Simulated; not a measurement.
Consider the following.

YN:
```yaml
crystal:
  lattice:
    - [0.00000, 2.45318, 2.45318]
    - [2.45318, 0.00000, 2.45318]
    - [2.45318, 2.45318, 0.00000]
  atoms:
    - { symbol: Y, position: [0.00000, 0.00000, 0.00000] }
    - { symbol: N, position: [0.50000, 0.50000, 0.50000] }
```

This is the PBE-relaxed structure.

Question: All from PBE (plane waves, PAW), unless another level is named. Predict the hole effective mass, band 3 of 3 at the edge.

Answer: 0.17 along [100], 0.22 along [110], 0.25 along [111] (mₑ).

Question: Next, the electron effective mass?

Answer: 0.11, 0.11, 1.3 mₑ (principal values).

Question: And the gap with spin–orbit coupling?

Answer: 0.19 eV.

Question: Next, the formation energy from the elements (no fitted shifts)?

Answer: -1.69 eV/atom.

Question: Give the smallest direct gap on the standard path.

Answer: 0.60 eV.

Question: Predict the weight of the conduction-edge state by species (Voronoi cells).

Answer: Y 67 %, N 33 %.

Space group Fm-3m (rock salt). The PBE relaxation kept the symmetry of its start. No spin polarisation was allowed. The references are the lowest solids computed at this level, not always the standard phases (solids in place of the gases). Scalar-relativistic: spin–orbit coupling is off unless named, which matters more the heavier the elements.

Potentials: the earlier of the program's two PAW sets.
